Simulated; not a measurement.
Input:

Input:
```yaml
crystal:
  lattice:
    - [-3.2669387161, 3.2669387161, 1.9855850181]
    - [3.2669387161, -3.2669387161, 1.9855850181]
    - [3.2669387161, 3.2669387161, -1.9855850181]
  atoms:
    - { symbol: Ti, position: [0.0, 0.0, 0.0] }
    - { symbol: Au, position: [0.7931273941, 0.6054277912, 0.3985551853] }
    - { symbol: Au, position: [0.2068726059, 0.3945722088, 0.6014448147] }
    - { symbol: Au, position: [0.6054277912, 0.2068726059, 0.812300397] }
    - { symbol: Au, position: [0.3945722088, 0.7931273941, 0.187699603] }
kpoints:
  mp_grid: { grid: [12, 12, 12] }
hamiltonian:
  xc: r2scan
  pseudopotentials: { kind: paw }
scf:
  occupations: { method: gaussian, width: 0.1 }
relax:
  f_tol: 0.01
  max_steps: 60
  cell: { stress_tol: 0.015 }
output: { eigenvalues: true }
```

Output (shortened):

```
Pseudopotential: Ti, paw, valence charge 12
Pseudopotential: Au, paw, valence charge 19
Functional definition: r2SCAN
Crystal: 5 atoms, lattice volume = 84.768 Å³
Basis set: ecut = 500 eV, 2163 PW (Γ), exchange–correlation on 160×160×160 points (64 copies of the dense FFT grid, shifted against one another)
Bands: 53, of which v1, the nominal top of the filled ones, is band 44 counted from 1 (43 counted from 0)
Symmetry: 8 space group operations
Space group: I4/m (ITA 87), of the structure as read, at distance tolerance 4.4e-5 Å
k-points: 242 of 1728
SCF 1 converged in 9 iterations: F = -55159.936687 eV  dr2 = 1.16e-8
relax step   1: F+E_penalty+E_count = -55159.93668708 eV  Δ(F+E_penalty+E_count) = +0.000e0 eV  max|allowed force component| = 1.908e-3 eV/Å  Δτ_max = 0.0000 Å  P = -0.008 GPa  Ω = 84.768 Å³  (9 SCF iters, dr2 threshold 1.00e-7 eV, accepted)
Crystal: 5 atoms, lattice volume = 84.745 Å³
SCF 2 converged in 7 iterations: F = -55159.936726 eV  dr2 = 2.59e-10
relax step   2: F+E_penalty+E_count = -55159.93672601 eV  Δ(F+E_penalty+E_count) = -3.893e-5 eV  max|allowed force component| = 1.202e-3 eV/Å  Δτ_max = 0.0005 Å  P = +0.028 GPa  Ω = 84.745 Å³  energy of the carried Pulay correction = +1.457e-5 eV  (7 SCF …
Crystal: 5 atoms, lattice volume = 84.795 Å³
SCF 3 converged in 7 iterations: F = -55159.936699 eV  dr2 = 8.58e-10
relax step   3: F+E_penalty+E_count = -55159.93669868 eV  Δ(F+E_penalty+E_count) = +2.733e-5 eV  max|allowed force component| = 9.469e-4 eV/Å  Δτ_max = 0.0006 Å  P = -0.072 GPa  Ω = 84.795 Å³  energy of the carried Pulay correction = -1.265e-5 eV  (7 SCF …
Crystal: 5 atoms, lattice volume = 84.757 Å³
SCF 4 converged in 9 iterations: F = -55159.936731 eV  dr2 = 2.57e-12
relax step   4: F+E_penalty+E_count = -55159.93673090 eV  Δ(F+E_penalty+E_count) = -4.884e-6 eV  max|allowed force component| = 4.737e-4 eV/Å  Δτ_max = 0.0003 Å  P = +0.005 GPa  Ω = 84.757 Å³  energy of the carried Pulay correction = +8.756e-6 eV  (9 SCF iters, accepted)
Crystal: 5 atoms, lattice volume = 84.757 Å³
SCF 5 converged in 7 iterations: F = -55159.936725 eV  dr2 = 7.77e-13
relax step   5: F+E_penalty+E_count = -55159.93672475 eV  Δ(F+E_penalty+E_count) = +6.147e-6 eV  max|allowed force component| = 4.723e-4 eV/Å  Δτ_max = 0.0000 Å  P = +0.005 GPa  Ω = 84.757 Å³  stress off target by 1.17e-2 GPa  SCF on the basis re-selected at …
SCF converged after 7 iterations
Free energy (F): -55159.936725 eV
Harris-Foulkes:  -55159.936725 eV  (|F-HF|=1.46e-11)
Internal energy: -55159.925285 eV  (E = F + TS)
E sigma→0 (E₀):  -55159.931005 eV
Entropy (-TS):   -0.011440 eV (-2.288 meV/atom)
Fermi energy:    19.961038 eV
--- Per-component energies (eV) ---
  E_band       = -1116.591468
  E_kinetic    = 2690.882562
  E_local      = -7857.740687  (includes V_loc(G=0)·N_el)
  E_nonlocal   = 303.934651
  E_hartree    = 3346.069829
  E_xc         = -967.880106
  E_vxc        = -1364.797368  (∫ρ·V_xc dr)
  E_paw        = -39977.075026  (= ΣΔE_a)
  E_vpaw       = -1674.887292  (= ΣTr[D̂ρ^β])
  E_aug_tail   = 0.003020  (compensation charges beyond the density's cutoff)
  E_vtau       = 93.873983  (kinetic-family band-sum trace: ∫τ·v_τ [+ j·A + Jᵃ·Aᵃ] dr)
  E_ewald      = -12697.160775
  E_core_change = -0.958752  (= ΣΔE_core)
  E_smearing   = -0.011440  (= −TS)
  E_closure    =  0.000000  (closes the sum)
  Σ components = -55159.936725   (vs F -55159.936725, Δ=0.00e0)
--- Forces (eV/Å), atoms counted from 1 ---
  atom   1  Ti     0.00000000     0.00000000     0.00000000
  atom   2  Au    -0.00008511     0.00047229     0.00000000
  atom   3  Au     0.00008511    -0.00047229     0.00000000
  atom   4  Au    -0.00047229    -0.00008511     0.00000000
  atom   5  Au     0.00047229     0.00008511     0.00000000
  max |Σ_I F_I| component: 0.00e0 eV/Å
--- Stress (GPa, compression-positive) ---
        0.002153       0.000000       0.000000
        0.000000       0.002153       0.000000
        0.000000       0.000000       0.011705
  P = ⅓ Tr σ = 0.0053 GPa (0.053 kbar)
--- Band table (eV; the first three rows and the last of 242) ---
  k-point 0: bands = ["-88.5708", "-88.5591", "-88.5569", "-88.5569", "-40.6454", "-39.5003", "-39.4553", "-39.4553", "-39.4512", "-39.4512", "-39.4410", "-39.4149", "-39.4053", "-39.3480", "-39.3385", "-39.3020", "-39.3020", "-15.8466", "-15.8466", …
  k-point 1: bands = ["-88.5707", "-88.5594", "-88.5568", "-88.5567", "-40.6456", "-39.4999", "-39.4576", "-39.4553", "-39.4540", "-39.4520", "-39.4376", "-39.4118", "-39.4029", "-39.3484", "-39.3392", "-39.3041", "-39.3021", "-15.8468", "-15.8465", …
  k-point 2: bands = ["-88.5702", "-88.5602", "-88.5568", "-88.5565", "-40.6460", "-39.4994", "-39.4629", "-39.4603", "-39.4554", "-39.4510", "-39.4307", "-39.4044", "-39.3972", "-39.3495", "-39.3413", "-39.3101", "-39.3023", "-15.8473", "-15.8464", …
  k-point 241: bands = ["-88.5640", "-88.5640", "-88.5591", "-88.5566", "-40.6504", "-39.5078", "-39.4749", "-39.4581", "-39.4581", "-39.4084", "-39.3999", "-39.3834", "-39.3738", "-39.3738", "-39.3589", "-39.3589", "-39.3038", "-15.8486", "-15.8486", …
--- Relaxed structure (4 steps of the walk, 3 accepted, 1 SCFs on fresh bases) ---
  F+E_penalty+E_count = -55159.93672475 eV   max|allowed force component| = 4.723e-4 eV/Å   (the final SCF, on the basis selected at the relaxed cell)
  cell:  # Å, volume = 84.7571 Å³
    - [-3.2645342649190887, 3.2645342649190887, 1.9882618996262746]
    - [3.2645342649190887, -3.2645342649190887, 1.9882618996262746]
    - [3.2645342649190887, 3.2645342649190887, -1.9882618996262746]
  atoms:
    - { symbol: Ti, position: [0.0, 0.0, 0.0] }
    - { symbol: Au, position: [0.7931974257447423, 0.6054774543688984, 0.3986748801136406] }
    - { symbol: Au, position: [0.2068025742552578, 0.3945225456311016, 0.6013251198863594] }
    - { symbol: Au, position: [0.6054774543688984, 0.20680257425525783, 0.8122800286241563] }
    - { symbol: Au, position: [0.39452254563110156, 0.7931974257447423, 0.1877199713758438] }
```

Cost: very roughly 9 core-minutes on shared cores.

The workflow started from a Materials Project entry (that database holds measured and hypothetical structures alike); the Crystallography Open Database copy checked does not list it. With Ti and Au taken as one species the cell has the higher symmetry Fm-3m, so it may be an ordered model of a mixed-site phase. Its standing as an ambient phase is unchecked. The cell was relaxed with r²SCAN under the symmetry of its start; whether a distortion lowers the energy is not shown. No spin polarisation was allowed. Scalar-relativistic: spin–orbit coupling is off unless named, which matters more the heavier the elements.

Potentials: the later of the program's two PAW sets.

The program is a plane-wave DFT code.
